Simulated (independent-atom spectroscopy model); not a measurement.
# X-ray reflectivity of VO₂ / Si

Model calculation of the specular X-ray reflectivity by Parratt recursion with Névot-Croce roughness and Henke factors; no beam divergence or background; θ is the grazing angle of incidence, not 2θ. Photon energy 17479.3 eV; layers from the top.

```tsv
layer	density (g/cm³)	thickness (nm)	roughness of its top (nm)
VO₂	4.37	4.91	0.11
Si	2.33	substrate	0.96
```

```
θ (°)  log₁₀ R
  0.1    -0.02
 0.15    -0.91
  0.2    -1.39
 0.25    -1.84
  0.3    -2.30
 0.35    -2.79
  0.4    -3.21
 0.45    -3.44
  0.5    -3.51
 0.55    -3.59
  0.6    -3.71
 0.65    -3.86
  0.7    -4.03
 0.75    -4.19
  0.8    -4.32
 0.85    -4.43
  0.9    -4.52
 0.95    -4.62
    1    -4.71
 1.05    -4.80
  1.1    -4.89
 1.15    -4.97
  1.2    -5.05
 1.25    -5.13
  1.3    -5.21
 1.35    -5.28
  1.4    -5.35
 1.45    -5.42
  1.5    -5.48
 1.55    -5.55
  1.6    -5.61
 1.65    -5.67
  1.7    -5.73
 1.75    -5.79
  1.8    -5.85
 1.85    -5.91
  1.9    -5.96
 1.95    -6.02
    2    -6.07
 2.05    -6.13
  2.1    -6.18
 2.15    -6.23
  2.2    -6.28
 2.25    -6.33
  2.3    -6.38
 2.35    -6.43
  2.4    -6.48
 2.45    -6.53
  2.5    -6.57
 2.55    -6.62
```

The reflectivity stays below one half from 0.15° on. Away from its ends the grid shows no minima deeper than 0.02 in log₁₀ R, and log₁₀ R is -6.6 at 2.55°.
